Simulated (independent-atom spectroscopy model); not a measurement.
## Angle-resolved photoemission from 0.47 nm Zr on Si

Calculated: angle-resolved photoelectron peak ratio of a uniform film on a substrate, with effective attenuation lengths from TPP-2M inelastic mean free paths (nominal band gaps) corrected for elastic scattering by the single-scattering albedo, Dirac-Hartree-Slater cross sections, magic-angle geometry in the dipole approximation. Angles are from the surface normal. Film Zr (6.31 g/cm³) on Si (2.33 g/cm³), photon energy 9251.7 eV, peaks Zr 2s (film) and Si 1s (substrate).

Attenuation lengths: 9.44 nm for the film peak in the film, 10.3 nm for the substrate peak in the film and 12.1 nm in the substrate.

The ratio is R = R∞·[1 − exp(−d/(L_f cos θ))]/exp(−d/(L_s cos θ)), with L_f and L_s the first two lengths and R∞ = 1.623 the ratio of the bulk signals, which holds the third.

```tsv
emission angle (°)	film/substrate ratio
0	0.0825
10	0.0838
20	0.0879
30	0.0956
40	0.108
45	0.118
50	0.130
55	0.146
```
